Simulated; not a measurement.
hypothetical ZrPbO₃ (space group R3c)

```xyz
10
Lattice="2.9214 1.6867 4.8094 -2.9214 1.6867 4.8094 0.0000 -3.3734 4.8094" Properties=species:S:1:pos:R:3 pbc="T T T"
Pb     0.0000     0.0000    10.3149
Pb     0.0000     0.0000     3.1008
Zr     0.0000     0.0000    14.2122
Zr     0.0000     0.0000     6.9981
O      1.5415    -0.5508     8.4154
O     -1.2477    -1.0596     8.4154
O     -0.2938     1.6104     8.4154
O      0.2938    -1.7630     6.0107
O     -1.6737     0.6271     6.0107
O      1.3799     1.1359     6.0107
```

Computed with PBEsol (plane waves to 420 eV, PAW, scalar-relativistic). DFPT wavenumbers on a 6×6×6 k mesh, in cm⁻¹; i marks imaginary ones, q is in fractions of the reciprocal vectors of the cell shown, and the three acoustic modes at Γ are left out. The non-analytic (LO-TO) term is not included, so polar modes at Γ have their transverse values. Spin-orbit coupling is left out, though Pb is heavy. ZrPbO3 is run without spin polarisation. ZrPbO3 was placed on the given prototype; in this space group it isn't among the measured cells at hand, so it is a hypothetical phase, unless it forms under other conditions; the measured ambient cells at hand have space group No. 55. ZrPbO3 was relaxed with its symmetry unable to fall.

**Question.** Does any mode at Γ come out imaginary?

**Answer.** No imaginary mode at these points (lowest 57 cm⁻¹ at Γ); other wave vectors were not tested.

**Question.** List the wavenumbers at Γ, with degeneracies.

**Answer.** 
| q | wavenumbers (cm⁻¹) |
|---|---|
| Γ | 57 (×2), 79 (×2), 82, 100, 149 (×2), 167, 200 (×2), 218, 237, 248 (×2), 274 (×2), 280, 320 (×2), 349, 489 (×2), 515, 540 (×2), 771 |
